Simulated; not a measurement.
## Zn started on a Ge site next to Ge started in the widest void in diamond Ge, 65 atoms, charge +2

Theory: DFT, PBEsol, PAW, plane waves.

Input:

```yaml
crystal:
  lattice:
    - [11.351184, 0.000000, 0.000000]
    - [0.000000, 11.351184, 0.000000]
    - [0.000000, 0.000000, 11.351184]
  atoms:
    - { symbol: Ge, position: [0.002053, 0.998245, 0.000907] }
    - { symbol: Ge, position: [0.998241, 0.002505, 0.499487] }
    - { symbol: Ge, position: [0.000351, 0.500435, 0.000008] }
    - { symbol: Ge, position: [0.002502, 0.500695, 0.499327] }
    - { symbol: Ge, position: [0.498612, 0.999090, 0.999789] }
    - { symbol: Ge, position: [0.500022, 0.000571, 0.499802] }
    - { symbol: Ge, position: [0.500247, 0.501075, 0.003558] }
    - { symbol: Ge, position: [0.125090, 0.122507, 0.124406] }
    - { symbol: Ge, position: [0.124541, 0.123747, 0.627787] }
    - { symbol: Ge, position: [0.120344, 0.625745, 0.125289] }
    - { symbol: Ge, position: [0.122290, 0.624401, 0.625241] }
    - { symbol: Ge, position: [0.625694, 0.126063, 0.125183] }
    - { symbol: Ge, position: [0.628303, 0.125239, 0.624196] }
    - { symbol: Ge, position: [0.622957, 0.624491, 0.127171] }
    - { symbol: Ge, position: [0.623647, 0.624280, 0.625409] }
    - { symbol: Ge, position: [0.253878, 0.250985, 0.999515] }
    - { symbol: Ge, position: [0.250369, 0.249604, 0.501234] }
    - { symbol: Ge, position: [0.250074, 0.750809, 0.997268] }
    - { symbol: Ge, position: [0.250623, 0.748816, 0.500352] }
    - { symbol: Ge, position: [0.750716, 0.250682, 0.002014] }
    - { symbol: Ge, position: [0.756333, 0.248591, 0.496667] }
    - { symbol: Ge, position: [0.751315, 0.750856, 0.999581] }
    - { symbol: Ge, position: [0.752241, 0.750448, 0.499034] }
    - { symbol: Ge, position: [0.373339, 0.377633, 0.124426] }
    - { symbol: Ge, position: [0.377225, 0.376966, 0.624392] }
    - { symbol: Ge, position: [0.374604, 0.875317, 0.125124] }
    - { symbol: Ge, position: [0.374675, 0.875236, 0.625094] }
    - { symbol: Ge, position: [0.873567, 0.374530, 0.124345] }
    - { symbol: Ge, position: [0.876549, 0.378449, 0.620323] }
    - { symbol: Ge, position: [0.874088, 0.874285, 0.124545] }
    - { symbol: Ge, position: [0.875085, 0.873630, 0.624246] }
    - { symbol: Ge, position: [0.251415, 0.998217, 0.249983] }
    - { symbol: Ge, position: [0.250655, 0.998190, 0.751054] }
    - { symbol: Ge, position: [0.248655, 0.498103, 0.250129] }
    - { symbol: Ge, position: [0.250187, 0.503897, 0.753055] }
    - { symbol: Ge, position: [0.750278, 0.003247, 0.251236] }
    - { symbol: Ge, position: [0.751495, 0.001956, 0.751820] }
    - { symbol: Ge, position: [0.748376, 0.498388, 0.248969] }
    - { symbol: Ge, position: [0.749141, 0.498938, 0.748665] }
    - { symbol: Ge, position: [0.375706, 0.126774, 0.374266] }
    - { symbol: Ge, position: [0.372931, 0.125228, 0.874249] }
    - { symbol: Ge, position: [0.376052, 0.623552, 0.372936] }
    - { symbol: Ge, position: [0.374787, 0.623190, 0.874861] }
    - { symbol: Ge, position: [0.875837, 0.124935, 0.376130] }
    - { symbol: Ge, position: [0.876358, 0.124491, 0.876651] }
    - { symbol: Ge, position: [0.872819, 0.624790, 0.375105] }
    - { symbol: Ge, position: [0.875920, 0.624037, 0.875982] }
    - { symbol: Ge, position: [0.002613, 0.250705, 0.251113] }
    - { symbol: Ge, position: [0.000036, 0.250661, 0.751572] }
    - { symbol: Ge, position: [0.001539, 0.749151, 0.250679] }
    - { symbol: Ge, position: [0.999179, 0.749809, 0.749008] }
    - { symbol: Ge, position: [0.498978, 0.250286, 0.246848] }
    - { symbol: Ge, position: [0.500507, 0.247880, 0.753487] }
    - { symbol: Ge, position: [0.500244, 0.749360, 0.249767] }
    - { symbol: Ge, position: [0.500681, 0.750827, 0.749718] }
    - { symbol: Ge, position: [0.124298, 0.374214, 0.377555] }
    - { symbol: Ge, position: [0.123822, 0.373323, 0.874679] }
    - { symbol: Ge, position: [0.121656, 0.873835, 0.371896] }
    - { symbol: Ge, position: [0.124969, 0.871182, 0.877539] }
    - { symbol: Ge, position: [0.628859, 0.374783, 0.375918] }
    - { symbol: Ge, position: [0.624480, 0.375785, 0.877230] }
    - { symbol: Ge, position: [0.626093, 0.874841, 0.376923] }
    - { symbol: Ge, position: [0.625662, 0.875055, 0.877782] }
    - { symbol: Ge, position: [0.502576, 0.499165, 0.749838] }
    - { symbol: Zn, position: [0.501977, 0.500867, 0.500562] }
  symmetry: { detect: false }
kpoints:
  mp_grid: { grid: [1, 1, 1], shift: [0.25, 0.25, 0.25] }
hamiltonian:
  xc: pbesol
total_charge: 2
scf:
  occupations: { method: fermi_dirac, width: 0.01 }
relax:
  f_tol: 0.03
  max_steps: 80
  escape_saddle: false
  adjacent_minimum: "off"
output:
  forces: true
  eigenvalues: true
  populations: true
  charged_corrections: { epsilon: 16 }
```

Launch command:

```sh
dft run in.yaml --threads 4 --pin off --max-ram 42750MiB --runs-dir r --events-out ev --progress --plain --backend cuda --devices 0, --max-vram 37GiB
```

The program printed, less machine lines and repeats, with […] for rows cut from tables:

```
Pseudopotentials: kind: paw
Functional definition: PBEsol
  exchange = pbesol_x
  correlation = pbesol_c
Crystal: 65 atoms, lattice volume = 1462.593 Å³
Basis set: ecut = 420 eV, 28425 PW (Γ), exchange–correlation on 160×160×160 points (8 copies of the dense FFT grid, shifted against one another)
Bands: 544, of which v1, the nominal top of the filled ones, is band 453 counted from 1 (452 counted from 0)
Symmetry: 1 space group operations
k-points: 1
Non-local potential: Ge, projectors of the file, l = 0: 2, l = 1: 2, l = 2: 3, l = 3: 1
Non-local potential: Zn, projectors of the file, l = 0: 2, l = 1: 2, l = 2: 3, l = 3: 1
PAW form: soft (Blöchl's): semilocal exchange-correlation on the pseudo side does not see the compensation charge
PAW frozen core: Ge, regenerated for the run's functional, and the local potential with it (the file was generated under x = pbe(κ = 0.804, μ = 0.2195149727645171), c = pbe(β = 0.06672455060314922))
PAW frozen core: Zn, regenerated for the run's functional, and the local potential with it (the file was generated under x = pbe(κ = 0.804, μ = 0.2195149727645171), c = pbe(β = 0.06672455060314922))
PAW one-centre angular grid: Ge, 590 points (default); XC on 64 Gauss nodes
PAW one-centre angular grid: Zn, 590 points (default); XC on 64 Gauss nodes
Initial density: superposition of atomic densities (neutral atoms scaled as one to the charged cell's electrons: chi_scale 0, normalization atom), corrected by the library's trained network
Initial wavefunctions: pseudopotential atomic-orbital guess
Functional: x = pbesol(κ = 0.804, μ = 0.12345679012345678), c = pbesol(β = 0.046)
SCF iter   1: F=—  HF=-275517.539974 eV  |F-HF|=—  |Δ(HF+E_count)|=         —  Δρ=8.55e-3  dr2=9.84e-1  ethr=1.77e-3  ⟨swp⟩=6.0  Hψ=1940  notcnv=0  defer=2
[…]
SCF iter   2: F=—  HF=-275517.498283 eV  |F-HF|=—  |Δ(HF+E_count)|=   4.17e-2  Δρ=5.42e-3  dr2=7.47e-1  ethr=1.09e-4  ⟨swp⟩=3.0  Hψ=1087  notcnv=0  defer=86
[…]
SCF 1 converged in 11 iterations: F = -275517.235728 eV  dr2 = 1.42e-5
[…]
relax step   1: F+E_penalty+E_count = -275517.23572811 eV  Δ(F+E_penalty+E_count) = +0.000e0 eV  max|allowed force component| = 1.376e0 eV/Å  Δτ_max = 0.0000 Å  (11 SCF iters, dr2 threshold 2.25e-5 eV, accepted)
Initial density: handed on by an earlier stage of this run
Initial wavefunctions: those handed on with the density
[…]
preconditioner: auto → Resta (q_TF=auto, 2.519 Å⁻¹)  ε∞=2.7  [insulator: Δε(μ)=0.106 eV  Ē_g=22.202 eV  σ=0.010 eV  W_gap=0.99  n_scr=388 (ndim 8)  ℏωp=29.2 eV  f_vac=0.062  D(μ)=1.97/eV (n_scr^D=0)  ε∞_Penn≈2.7]
[…]
preconditioner: auto → LDOS  [insulator: Δε(μ)=0.100 eV  Ē_g=22.193 eV  σ=0.010 eV  W_gap=0.99  n_scr=388 (ndim 8)  ℏωp=29.2 eV  f_vac=0.062  D(μ)=2.65/eV (n_scr^D=6)  ε∞_Penn≈2.7  β→1.0]
[…]
relax step   2: F+E_penalty+E_count = -275518.28991142 eV  Δ(F+E_penalty+E_count) = -1.054e0 eV  max|allowed force component| = 2.760e-1 eV/Å  Δτ_max = 0.1809 Å  (7 SCF iters, dr2 threshold 1.00e-4 eV, accepted)
preconditioner: auto → Resta (q_TF=auto, 2.519 Å⁻¹)  ε∞=2.7  [insulator: Δε(μ)=0.145 eV  Ē_g=22.200 eV  σ=0.010 eV  W_gap=1.00  n_scr=388 (ndim 8)  ℏωp=29.2 eV  f_vac=0.062  D(μ)=0.29/eV (n_scr^D=0)  ε∞_Penn≈2.7]
[…]
SCF 3 converged in 7 iterations: F = -275518.370327 eV  dr2 = 6.50e-7
  greatest PAW one-centre occupation: 0.998 electrons in one spin orbital (limit 2), on the Ge atom at site 63 (counted from 0), in its partial waves of l = 2
relax step   3: F+E_penalty+E_count = -275518.37032728 eV  Δ(F+E_penalty+E_count) = -8.042e-2 eV  max|allowed force component| = 1.743e-1 eV/Å  Δτ_max = 0.0544 Å  (7 SCF iters, dr2 threshold 4.76e-6 eV, accepted)
[…]
preconditioner: auto → Resta (q_TF=auto, 2.519 Å⁻¹)  ε∞=2.7  [insulator: Δε(μ)=0.149 eV  Ē_g=22.193 eV  σ=0.010 eV  W_gap=1.00  n_scr=388 (ndim 8)  ℏωp=29.2 eV  f_vac=0.062  D(μ)=0.23/eV (n_scr^D=0)  ε∞_Penn≈2.7]
[…]
SCF 4 converged in 6 iterations: F = -275518.380026 eV  dr2 = 8.29e-7
relax step   4: F+E_penalty+E_count = -275518.38002647 eV  Δ(F+E_penalty+E_count) = -9.699e-3 eV  max|allowed force component| = 6.388e-2 eV/Å  Δτ_max = 0.0260 Å  (6 SCF iters, dr2 threshold 1.90e-6 eV, accepted)
[…]
preconditioner: auto → Resta (q_TF=auto, 2.519 Å⁻¹)  ε∞=2.7  [insulator: Δε(μ)=0.147 eV  Ē_g=22.193 eV  σ=0.010 eV  W_gap=1.00  n_scr=388 (ndim 8)  ℏωp=29.2 eV  f_vac=0.062  D(μ)=0.25/eV (n_scr^D=0)  ε∞_Penn≈2.7]
[…]
SCF iter   6: F=—  HF=-275518.383210 eV  |F-HF|=—  |Δ(HF+E_count)|=   4.74e-7  Δρ=5.67e-6  dr2=6.62e-7  ethr=5.76e-10  ⟨swp⟩=2.0  Hψ=561  notcnv=0  defer=83
SCF iter   7: F=-275518.383210 eV  HF=-275518.383210 eV  |F-HF|=1.93e-8  |Δ(HF+E_count)|=   2.29e-8  Δρ=2.19e-6  dr2=4.90e-8  ethr=1.10e-11  ⟨swp⟩=8.0  Hψ=2167  notcnv=0
SCF 5 converged in 7 iterations: F = -275518.383210 eV  dr2 = 4.90e-8
relax step   5: F+E_penalty+E_count = -275518.38320956 eV  Δ(F+E_penalty+E_count) = -3.183e-3 eV  max|allowed force component| = 1.811e-2 eV/Å  Δτ_max = 0.0224 Å  (7 SCF iters, accepted)
SCF converged after 7 iterations
Free energy (F): -275518.383210 eV
Harris-Foulkes:  -275518.383210 eV  (|F-HF|=1.93e-8)
Internal energy: -275518.382990 eV  (E = F + TS)
E sigma→0 (E₀):  -275518.383100 eV
Entropy (-TS):   -0.000220 eV (-0.003 meV/atom)
Fermi energy:    8.223124 eV
--- Per-component energies (eV) ---
  E_band       = -9666.253088
  E_kinetic    = 7248.014263
  E_local      = -160081.427597  (includes V_loc(G=0)·N_el)
  E_nonlocal   = 27485.100474
  E_hartree    = 70137.466642
  E_xc         = -4917.504250
  E_vxc        = -4173.955911  (∫ρ·V_xc dr)
  E_paw        = -128438.216583  (= ΣΔE_a)
  E_vpaw       = -20418.944235  (= ΣTr[D̂ρ^β])
  E_aug_tail   = 0.023766  (compensation charges beyond the density's cutoff)
  E_ewald      = -87011.384980
  E_core_change = 59.545273  (= ΣΔE_core)
  E_smearing   = -0.000220  (= −TS)
  E_closure    = -0.000000  (closes the sum)
  E_deformation_potential = 28.364764  (in the stress; not in F)
  Σ components = -275518.383210   (vs F -275518.383210, Δ=0.00e0)
--- Forces (eV/Å), atoms counted from 1 ---
  atom   1  Ge    -0.00478896     0.00282870     0.00249738
  atom   2  Ge    -0.00535919    -0.00095858    -0.00513190
  atom   3  Ge    -0.00432927     0.00347251     0.00588797
  atom   4  Ge    -0.00145441     0.00157378    -0.00397837
  atom   5  Ge     0.00238611     0.00322275     0.00383102
  atom   6  Ge    -0.00386247     0.00282331    -0.00184819
  atom   7  Ge    -0.00069070    -0.00030016     0.00580921
  atom   8  Ge     0.00593875     0.00302470    -0.00053678
  atom   9  Ge     0.00380109    -0.00264260     0.00212725
  atom  10  Ge     0.01165840    -0.00748742    -0.00833635
  atom  11  Ge     0.00213683     0.00059395    -0.00280234
  atom  12  Ge    -0.00679312    -0.00447718    -0.00709844
  atom  13  Ge     0.00213029    -0.00294711     0.00128685
  atom  14  Ge     0.00605195     0.00202295    -0.00283409
  atom  15  Ge    -0.00311258    -0.00940500     0.00516088
  atom  16  Ge    -0.00835188    -0.00178846     0.00377607
  atom  17  Ge     0.00462536     0.00964859     0.00088073
  atom  18  Ge    -0.00869325     0.00243056     0.00727387
  atom  19  Ge    -0.00303498     0.00094315    -0.00300682
  atom  20  Ge     0.00514423    -0.00059291    -0.00019734
  atom  21  Ge    -0.00749203     0.00498719    -0.00458439
  atom  22  Ge    -0.00504529    -0.00334833     0.00199810
  atom  23  Ge    -0.00419773    -0.00092410    -0.00325127
  atom  24  Ge     0.00152099    -0.00446728     0.00413526
  atom  25  Ge     0.00402168    -0.01369524     0.01359429
  atom  26  Ge     0.00679430    -0.00478100     0.00068884
  atom  27  Ge     0.00155909     0.00073922    -0.00261417
  atom  28  Ge     0.00444021    -0.00428570    -0.00111138
  atom  29  Ge     0.00695173    -0.00593415     0.00510978
  atom  30  Ge     0.00124923     0.00148393     0.00353080
  atom  31  Ge     0.00085356     0.00037702     0.00945825
  atom  32  Ge    -0.00517088     0.00218116     0.00233508
  atom  33  Ge    -0.00653800     0.00138450    -0.00207184
  atom  34  Ge    -0.00827176     0.00924743    -0.00044147
  atom  35  Ge    -0.00041690     0.00697701     0.00698864
  atom  36  Ge     0.00391971    -0.00141004    -0.00233897
  atom  37  Ge     0.00016134    -0.00094833    -0.00355238
  atom  38  Ge     0.00170928     0.00852978     0.00207660
  atom  39  Ge     0.00659468     0.00537949     0.00036168
  atom  40  Ge     0.00418621    -0.00098884    -0.00119571
  atom  41  Ge     0.00456823    -0.00671102     0.00237556
  atom  42  Ge     0.00062575    -0.00511063     0.00222044
  atom  43  Ge    -0.00069598    -0.01748986    -0.01225026
  atom  44  Ge     0.00778180    -0.00519046     0.00376579
  atom  45  Ge     0.00400429    -0.00303451     0.00123962
  atom  46  Ge     0.00113461    -0.00431597     0.00098000
  atom  47  Ge    -0.00033140    -0.00814342    -0.00072333
  atom  48  Ge    -0.00512494     0.00106440    -0.00145922
  atom  49  Ge    -0.00626597     0.00456048    -0.00572472
  atom  50  Ge    -0.00404047     0.00745546     0.00060162
  atom  51  Ge    -0.00330619     0.00517407    -0.00087049
  atom  52  Ge     0.00251785     0.00564605     0.00487723
  atom  53  Ge    -0.00239677     0.00241325    -0.00636044
  atom  54  Ge    -0.00559078     0.00694747     0.00240012
  atom  55  Ge     0.00191996     0.01012044    -0.00223145
  atom  56  Ge     0.00594692     0.00141249    -0.00254567
  atom  57  Ge     0.00193557    -0.00103199    -0.00056585
  atom  58  Ge     0.00165056     0.00067763     0.00580807
  atom  59  Ge     0.00334342     0.00124105    -0.00364746
  atom  60  Ge    -0.00132542    -0.01790022     0.00208397
  atom  61  Ge    -0.00872288     0.00369120    -0.01009335
  atom  62  Ge    -0.00119862    -0.00285923    -0.00141646
  atom  63  Ge    -0.00271691    -0.00202839     0.00269923
  atom  64  Ge     0.01483199     0.01810749     0.00127995
  atom  65  Zn    -0.00879003     0.00280582    -0.01433063
  max |Σ_I F_I| component: 1.38e-5 eV/Å
--- Charged-cell corrections in eV (Makov–Payne, q = +2.000 e, ε = 16.000) ---
  F (periodic)     = -275518.383210  (uncorrected; the corrections below are reported, never added to it)
  E_corr1          = +0.449910  (monopole, q²α_M/2εL)
  F Makov-Payne    = -275517.933300  (F + E_corr1; no measured alignment; for a localised charge, not one spread in a band: unchecked)
--- Band table (eV) ---
  k-point 0: bands = ["-16.8052", "-16.7889", "-16.7578", "-16.7483", "-16.7228", "-16.4744", "-16.4711", "-16.4594", "-16.4540", "-16.4491", "-16.4462", "-16.4400", "-16.4368", "-16.4355", "-16.4332", "-16.4323", "-16.4303", "-16.4294", "-16.4279", "-16.4255", "-16.4227", "-16.4221", "-16.4209", "-16.4188", "-16.4180", "-16.4164", "-16.4147", "-16.4138", "-16.4110", "-16.4101", "-16.4097", "-16.4 …
--- Relaxed structure (5 steps of the walk, 5 accepted, 0 SCFs on fresh bases) ---
  F+E_penalty+E_count = -275518.38320956 eV   max|allowed force component| = 1.811e-2 eV/Å
  atoms:
    - { symbol: Ge, position: [0.000609197133242475, 1.0001596010722464, 0.002120358013526311] }
    - { symbol: Ge, position: [0.9996446935259327, -0.0007842563765249543, 0.5030545398331415] }
    - { symbol: Ge, position: [-0.0010193544733303086, 0.49995129269587335, 0.0028232841575475953] }
    - { symbol: Ge, position: [0.00029182828668324897, 0.4996306440412897, 0.5005299658179737] }
    - { symbol: Ge, position: [0.5004023105310893, 0.9985627662060542, 1.0029334750519072] }
    - { symbol: Ge, position: [0.4999969296007305, -0.00011868644726248784, 0.5005375972378144] }
    - { symbol: Ge, position: [0.5000864598442089, 0.49981966923894555, 0.004106160190835115] }
    - { symbol: Ge, position: [0.12498253658626561, 0.12460097894479075, 0.12714482485983492] }
    - { symbol: Ge, position: [0.12368806283146663, 0.12331616902436374, 0.6260247310871431] }
    - { symbol: Ge, position: [0.12477475328680454, 0.6252210316616016, 0.12550082057538414] }
    - { symbol: Ge, position: [0.1250983093529041, 0.6246245557110202, 0.6250296930933664] }
    - { symbol: Ge, position: [0.6255402741794605, 0.12458790150165505, 0.12551812199182966] }
    - { symbol: Ge, position: [0.6248654253835312, 0.12497414856002449, 0.6248931645714977] }
    - { symbol: Ge, position: [0.6264907813667172, 0.626047892729515, 0.1255118253848874] }
    - { symbol: Ge, position: [0.6328899049304083, 0.6326941544416355, 0.6075155919257411] }
    - { symbol: Ge, position: [0.250050139095394, 0.24963158139780645, 1.005048012742016] }
    - { symbol: Ge, position: [0.2422292991312812, 0.24177791337711185, 0.49233060211719626] }
    - { symbol: Ge, position: [0.2443620735709343, 0.7542126806731982, 1.0032276216847738] }
    - { symbol: Ge, position: [0.2517371906573083, 0.7480791837414008, 0.5021532912802874] }
    - { symbol: Ge, position: [0.7546549723230386, 0.24392570090173102, 0.0032718918486999054] }
    - { symbol: Ge, position: [0.7485226190735083, 0.2513985368262782, 0.5020252574670986] }
    - { symbol: Ge, position: [0.751040694217664, 0.7507262473403109, 1.0020141337935635] }
    - { symbol: Ge, position: [0.7591165543112245, 0.7586839267538151, 0.4894929747815196] }
    - { symbol: Ge, position: [0.37540998339259984, 0.37500755807064434, 0.12819525787153158] }
    - { symbol: Ge, position: [0.36362813390744986, 0.36387679398821204, 0.616468640933428] }
    - { symbol: Ge, position: [0.3748715538429224, 0.8751382717597331, 0.12546650886809482] }
    - { symbol: Ge, position: [0.37523126691511377, 0.8757547643712453, 0.6244669775843337] }
    - { symbol: Ge, position: [0.8756064607943592, 0.37460465205317234, 0.1253648961270053] }
    - { symbol: Ge, position: [0.876074945212021, 0.37489357459688805, 0.6243905333093687] }
    - { symbol: Ge, position: [0.8759695736587602, 0.8756755807602801, 0.12564229220872036] }
    - { symbol: Ge, position: [0.8759548749663301, 0.875651377700166, 0.626819420209162] }
    - { symbol: Ge, position: [0.25067486918936344, 0.9989584286077527, 0.2519544224240318] }
    - { symbol: Ge, position: [0.25081980141594246, 1.0003634732467932, 0.7510865348850602] }
    - { symbol: Ge, position: [0.2518253267231293, 0.5026431582489166, 0.25201269007420496] }
    - { symbol: Ge, position: [0.24424256636693062, 0.49550750269831473, 0.752980142692809] }
    - { symbol: Ge, position: [0.7507657484122935, 0.0010949415900021922, 0.2508123851877517] }
    - { symbol: Ge, position: [0.7498424407508781, -5.8313880737322966e-5, 0.7509998522576237] }
    - { symbol: Ge, position: [0.7492522604589308, 0.49807318459853034, 0.2509029206929998] }
    - { symbol: Ge, position: [0.7545925590102894, 0.5038435087786822, 0.7498514687468186] }
    - { symbol: Ge, position: [0.3782237709861843, 0.12404015580135382, 0.37261856436310187] }
    - { symbol: Ge, position: [0.37302907512482125, 0.1228555288203343, 0.8802645624516569] }
    - { symbol: Ge, position: [0.37845467380828995, 0.6239396142242019, 0.37591068715435033] }
    - { symbol: Ge, position: [0.37126786033065057, 0.6289997002439105, 0.8782211711684675] }
    - { symbol: Ge, position: [0.8750192693456996, 0.12567376187173454, 0.37554436118708495] }
    - { symbol: Ge, position: [0.8774632613559799, 0.12344916552127325, 0.8738177836062814] }
    - { symbol: Ge, position: [0.8777790077654165, 0.6236507779093587, 0.3717539217332858] }
    - { symbol: Ge, position: [0.8768640309369324, 0.6265250233443642, 0.8777941331650422] }
    - { symbol: Ge, position: [-0.000550782235092404, 0.2500956859734533, 0.2518986480069935] }
    - { symbol: Ge, position: [0.0009241030144095387, 0.25032109283226683, 0.7510884722082514] }
    - { symbol: Ge, position: [0.0014759322407820348, 0.7502529355009396, 0.2508074879035836] }
    - { symbol: Ge, position: [1.000231319859909, 0.7494175416079295, 0.7510673862265114] }
    - { symbol: Ge, position: [0.5032912759102706, 0.25140811513748396, 0.25203304169472274] }
    - { symbol: Ge, position: [0.4959436096845779, 0.2438910142458556, 0.7529467408537256] }
    - { symbol: Ge, position: [0.4989119128817057, 0.7485995458347858, 0.25111281114745954] }
    - { symbol: Ge, position: [0.50427525535457, 0.7541349419174669, 0.7499006006419424] }
    - { symbol: Ge, position: [0.1242426167652596, 0.3778056934103531, 0.3726477779212938] }
    - { symbol: Ge, position: [0.1230941855698119, 0.3728092250383348, 0.8803132249333685] }
    - { symbol: Ge, position: [0.12580777246960803, 0.8748216427006522, 0.3754635818998337] }
    - { symbol: Ge, position: [0.12367647363821403, 0.877179431859995, 0.8738629642806421] }
    - { symbol: Ge, position: [0.6240704558969444, 0.3787059766786174, 0.3759292964174009] }
    - { symbol: Ge, position: [0.6291274681155148, 0.37093565864884964, 0.8782382085125496] }
    - { symbol: Ge, position: [0.6240431252819686, 0.8776009611562129, 0.3718817915837171] }
    - { symbol: Ge, position: [0.6267603145105456, 0.8766617161368488, 0.8777031839962983] }
    - { symbol: Ge, position: [0.5031354584706781, 0.5026954219719375, 0.7291367595108407] }
    - { symbol: Zn, position: [0.49697653315256585, 0.49636558040600903, 0.5007449538510642] }
--- Löwdin populations: 65 sites ---
  site symbol       q [e]
     0     Ge     13.9524
     1     Ge     13.9466
[…]
    63     Ge     13.8863
    64     Zn     10.7332
  spilling = 0.001593 (of n_electrons = 906.000000)
```

Absolute energies hang on the potentials; compare differences alone.

One k point and one spin start were run, so the state needn't be the lowest, and an added charge can sit in a band of the host. Here the gap at the Fermi level is small or a level is partly filled: electrons or holes probably sit in a band, so the moment and any printed charge correction needn't be those of a localised defect.

Time: 6.6 s of wall time on one NVIDIA H100 with 4 processor threads, on a host shared with other runs; peak host memory 1.6 GiB.
